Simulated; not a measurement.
A run. Input:

Input:
```yaml
crystal:
  lattice:
    - [-2.305, 2.305, 2.305]
    - [2.305, -2.305, 2.305]
    - [2.305, 2.305, -2.305]
  atoms:
    - { symbol: Eu, position: [0.0, 0.0, 0.0], spin: 7.0 }
kpoints:
  mp_grid: { grid: [10, 10, 10] }
basis: { xc_grid: 2 }
hamiltonian:
  xc: pbe
  dispersion: d3bj
  pseudopotentials: { kind: paw }
magnetization: { spin_polarized: true }
scf:
  occupations: { method: gaussian, width: 0.1 }
relax:
  f_tol: 0.02
  max_steps: 150
  cell: {}
output: { eigenvalues: true, populations: true }
```

Output (shortened):

```
Eu: projections on atomic orbitals take those of the free atom [Kr 4d10] 4f7 5s2 5p6 5d0 6s2, of charge +0.00 (hamiltonian.pseudopotentials.projection_atoms) …
Pseudopotential: Eu, paw, valence charge 17
Functional definition: PBE
Crystal: 1 atoms, lattice volume = 48.986 Å³
Basis set: ecut = 420 eV, 959 PW (Γ), exchange–correlation on 54×54×54 points (8 copies of the dense FFT grid, shifted against one another)
Bands: 16, of which v1, the nominal top of the filled ones, is band 9 counted from 1 (8 counted from 0)
Symmetry: 48 space group operations
Space group: Im-3m (ITA 229), of the structure as read, at distance tolerance 3.7e-5 Å
k-points: 47 of 1000
Starting moments: Σ|m| = 7 μB on 1 of 1 site
Mixer restart at iter 1: flushing history
spin=Collinear: Kerker preconditioning applied to the charge; magnetization (m = ρ↑ − ρ↓) channel mixes plain (no charge-response kernel on spin).
the search or the solves at the SCF's close seem to have found levels that the self-consistency loop had missed (the run counts 4) …
SCF 1 converged in 12 iterations: F = -8766.674711 eV  dr2 = 9.34e-9
relax step   1: F+E_penalty+E_count = -8766.67471107 eV  Δ(F+E_penalty+E_count) = +0.000e0 eV  max|allowed force component| = 0.000e0 eV/Å  Δτ_max = 0.0000 Å  P = -2.379 GPa  Ω = 48.986 Å³  (12 SCF iters, dr2 threshold 1.00e-7 eV, accepted)
Crystal: 1 atoms, lattice volume = 45.989 Å³
Basis set: ecut = 420 eV, 935 PW (Γ), exchange–correlation on 54×54×54 points (8 copies of the dense FFT grid, shifted against one another)
Starting moments: Σ|m| = 7 μB on 1 of 1 site; this step starts from the density that it was given
spin=Collinear: Kerker preconditioning applied to the charge; magnetization (m = ρ↑ − ρ↓) channel mixes plain (no charge-response kernel on spin).
the search or the solves at the SCF's close seem to have found levels that the self-consistency loop had missed (the run counts 1) …
SCF 2 converged in 11 iterations: F = -8766.716447 eV  dr2 = 8.57e-8
relax step   2: F+E_penalty+E_count = -8766.71644708 eV  Δ(F+E_penalty+E_count) = -4.174e-2 eV  max|allowed force component| = 0.000e0 eV/Å  Δτ_max = 0.0000 Å  P = -1.916 GPa  Ω = 45.989 Å³  energy of the carried Pulay correction = +1.368e-3 eV  (11 SCF …
Crystal: 1 atoms, lattice volume = 39.456 Å³
Basis set: ecut = 420 eV, 767 PW (Γ), exchange–correlation on 54×54×54 points (8 copies of the dense FFT grid, shifted against one another)
spin=Collinear: Kerker preconditioning applied to the charge; magnetization (m = ρ↑ − ρ↓) channel mixes plain (no charge-response kernel on spin).
Mixer restart at iter 2: flushing history
Mixer restart at iter 3: flushing history
Mixer restart at iter 4: flushing history
SCF 3 converged in 13 iterations: F = -8766.767066 eV  dr2 = 5.66e-8
relax step   3: F+E_penalty+E_count = -8766.76706621 eV  Δ(F+E_penalty+E_count) = -5.062e-2 eV  max|allowed force component| = 0.000e0 eV/Å  Δτ_max = 0.0000 Å  P = -0.184 GPa  Ω = 39.456 Å³  energy of the carried Pulay correction = +4.937e-3 eV  (13 SCF …
Crystal: 1 atoms, lattice volume = 38.869 Å³
spin=Collinear: Kerker preconditioning applied to the charge; magnetization (m = ρ↑ − ρ↓) channel mixes plain (no charge-response kernel on spin).
SCF 4 converged in 8 iterations: F = -8766.767676 eV  dr2 = 1.16e-8
relax step   4: F+E_penalty+E_count = -8766.76767556 eV  Δ(F+E_penalty+E_count) = -6.093e-4 eV  max|allowed force component| = 0.000e0 eV/Å  Δτ_max = 0.0000 Å  P = +0.056 GPa  Ω = 38.869 Å³  energy of the carried Pulay correction = +5.306e-3 eV  (8 SCF iters, …
Crystal: 1 atoms, lattice volume = 39.005 Å³
spin=Collinear: Kerker preconditioning applied to the charge; magnetization (m = ρ↑ − ρ↓) channel mixes plain (no charge-response kernel on spin).
SCF 5 converged in 7 iterations: F = -8766.767612 eV  dr2 = 6.13e-9
relax step   5: F+E_penalty+E_count = -8766.76761246 eV  Δ(F+E_penalty+E_count) = +6.309e-5 eV  max|allowed force component| = 0.000e0 eV/Å  Δτ_max = 0.0000 Å  P = -0.002 GPa  Ω = 39.005 Å³  energy of the carried Pulay correction = +5.220e-3 eV  (7 SCF iters, …
Crystal: 1 atoms, lattice volume = 39.005 Å³
Basis set: ecut = 420 eV, 767 PW (Γ), exchange–correlation on 50×50×50 points (8 copies of the dense FFT grid, shifted against one another)
spin=Collinear: Kerker preconditioning applied to the charge; magnetization (m = ρ↑ − ρ↓) channel mixes plain (no charge-response kernel on spin).
SCF 6 converged in 11 iterations: F = -8766.764002 eV  dr2 = 1.34e-12
relax step   6: F+E_penalty+E_count = -8766.76400208 eV  Δ(F+E_penalty+E_count) = +3.610e-3 eV  max|allowed force component| = 0.000e0 eV/Å  Δτ_max = 0.0000 Å  P = -0.075 GPa  Ω = 39.005 Å³  stress off target by 7.49e-2 GPa  SCF on the basis re-selected at …
Crystal: 1 atoms, lattice volume = 38.829 Å³
spin=Collinear: Kerker preconditioning applied to the charge; magnetization (m = ρ↑ − ρ↓) channel mixes plain (no charge-response kernel on spin).
SCF 7 converged in 7 iterations: F = -8766.764127 eV  dr2 = 1.31e-9
relax step   7: F+E_penalty+E_count = -8766.76412679 eV  Δ(F+E_penalty+E_count) = -1.247e-4 eV  max|allowed force component| = 0.000e0 eV/Å  Δτ_max = 0.0000 Å  P = -0.003 GPa  Ω = 38.829 Å³  energy of the carried Pulay correction = +8.191e-5 eV  (7 SCF iters, …
Crystal: 1 atoms, lattice volume = 38.829 Å³
spin=Collinear: Kerker preconditioning applied to the charge; magnetization (m = ρ↑ − ρ↓) channel mixes plain (no charge-response kernel on spin).
SCF 8 converged in 8 iterations: F = -8766.764055 eV  dr2 = 2.78e-12
relax step   8: F+E_penalty+E_count = -8766.76405484 eV  Δ(F+E_penalty+E_count) = +7.196e-5 eV  max|allowed force component| = 0.000e0 eV/Å  Δτ_max = 0.0000 Å  P = -0.003 GPa  Ω = 38.829 Å³  stress off target by 2.85e-3 GPa  SCF on the basis re-selected at …
the relaxation's final electronic state is not compared with the one that a single-point calculation of its input finds at the relaxed geometry …
SCF converged after 8 iterations
Magnetization: 7.2517 μB (12.1258 up, 4.8742 down)
Absolute magnetization: 7.2517 μB (∫|ρ↑−ρ↓|, with the PAW one-centre terms)
Spin contamination: 0.0043 ħ² per cell (⟨S²⟩ above its minimum at these occupations)
Per-site moments (μB) at R_I (Å): [(6.991541878663795, 1.5241086833834228)]
Free energy (F): -8766.764055 eV
Harris-Foulkes:  -8766.764055 eV  (|F-HF|=5.46e-12)
Internal energy: -8766.758031 eV  (E = F + TS)
E sigma→0 (E₀):  -8766.761043 eV
Entropy (-TS):   -0.006024 eV (-6.024 meV/atom)
Fermi energy:    10.049089 eV
--- Per-component energies (eV) ---
  E_band       = -29.759026
  E_kinetic    = 352.031553
  E_local      = -2072.341712  (includes V_loc(G=0)·N_el)
  E_nonlocal   = 471.627495
  E_hartree    = 821.318026
  E_xc         = -177.367098
  E_vxc        = -203.021169  (∫ρ·V_xc dr)
  E_paw        = -6386.846284  (= ΣΔE_a)
  E_vpaw       = -220.691150  (= ΣTr[D̂ρ^β])
  E_aug_tail   =  0.000000  (compensation charges beyond the density's cutoff)
  E_ewald      = -1774.876788
  E_disp       = -0.303222  (pairwise vdW)
  E_smearing   = -0.006024  (= −TS)
  E_closure    = 0.000000  (closes the sum)
  Σ components = -8766.764055   (vs F -8766.764055, Δ=0.00e0)
--- Forces (eV/Å), atoms counted from 1 ---
  atom   1  Eu     0.00000000     0.00000000     0.00000000
  max |Σ_I F_I| component: 0.0 eV/Å
--- Stress (GPa, compression-positive) ---
       -0.002853       0.000000       0.000000
        0.000000      -0.002853       0.000000
        0.000000       0.000000      -0.002853
  P = ⅓ Tr σ = -0.0029 GPa (-0.029 kbar)
--- Band table (eV; the first three rows and the last of 94) ---
  k-point 0 ↑: bands = ["-31.5104", "-9.9943", "-9.9943", "-9.9943", "5.5747", "9.4734", "9.4734", "9.4734", "9.6627", "9.6627", "9.6627", "9.7078", "11.9296", "11.9296", "11.9296", "13.8006"]
  k-point 1 ↑: bands = ["-31.5057", "-10.0526", "-10.0123", "-9.9946", "5.8259", "9.4698", "9.4772", "9.4817", "9.6478", "9.6516", "9.6562", "9.6879", "11.7544", "11.8514", "12.2105", "13.5572"]
  k-point 2 ↑: bands = ["-31.4933", "-10.2012", "-10.0591", "-9.9954", "6.5120", "9.4628", "9.4837", "9.5080", "9.6018", "9.6142", "9.6449", "9.6787", "11.3429", "11.4645", "12.9976", "13.4204"]
  k-point 46 ↓: bands = ["-28.3014", "-8.0898", "-8.0898", "-8.0898", "9.5427", "9.5427", "13.9370", "13.9370", "13.9370", "14.0444", "14.4480", "14.4480", "14.4480", "16.9164", "16.9164", "16.9164"]
--- Relaxed structure (6 steps of the walk, 6 accepted, 2 SCFs on fresh bases) ---
  F+E_penalty+E_count = -8766.76405484 eV   max|allowed force component| = 0.000e0 eV/Å   (the final SCF, on the basis selected at the relaxed cell)
  cell:  # Å, volume = 38.8288 Å³
    - [-2.1331989300016128, 2.1331989300016128, 2.1331989300016128]
    - [2.1331989300016128, -2.1331989300016128, 2.1331989300016128]
    - [2.1331989300016128, 2.1331989300016128, -2.1331989300016128]
  atoms:
    - { symbol: Eu, position: [0.0, 0.0, 0.0] }
--- Löwdin populations: 1 site ---
  site symbol       q [e]    m [muB]
     0     Eu     16.9825     7.2442
  spilling = 0.001028 (of n_electrons = 17.000000)
```

Cost: about 40 core-seconds (a rough figure) on shared cores.

Symmetry was held in the PBE+D3(BJ) relaxation. The runs shown start from the moments given; the last run of the workflow is ferromagnetic, chosen from 3 collinear starts compared on coarse meshes (ties went to the first, and starts can fall back to one state), not a proven ground state. Textbook magnetic order: helical. The 4f shell is in the valence, and the state reached may lie above the lowest one. No Hubbard U is applied. The pairwise dispersion correction was not fitted to metals. Scalar-relativistic: spin–orbit coupling is off unless named, which matters more the heavier the elements.

Potentials: the later of the program's two PAW sets.

The program is a plane-wave DFT code.
